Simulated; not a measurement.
A starting guess for CaO:

```yaml
crystal:
  lattice:
    - [0.00000, 2.40870, 2.40870]
    - [2.40870, 0.00000, 2.40870]
    - [2.40870, 2.40870, 0.00000]
  atoms:
    - { symbol: Ca, position: [0.00000, 0.00000, 0.00000] }
    - { symbol: O, position: [0.50000, 0.50000, 0.50000] }
```

Problem. What pressure does plane-wave PAW PBEsol find here?

Solution. -3.4 GPa.

Problem. Cell and atoms are relaxed under the start's symmetry. What changes?

Solution. The volume shrinks by 3.1 % and the energy changes by -5 meV/atom; space group Fm-3m. Structure at the end of this first relaxation, on a 9×9×9 k-mesh:
```yaml
crystal:
  lattice:
    - [0.00000, 2.38358, 2.38358]
    - [2.38358, 0.00000, 2.38358]
    - [2.38358, 2.38358, 0.00000]
  atoms:
    - { symbol: Ca, position: [0.00000, 0.00000, 0.00000] }
    - { symbol: O, position: [0.50000, 0.50000, 0.50000] }
```

Symmetry was held in the PBEsol relaxation.

Potentials: the later of the program's two PAW sets.
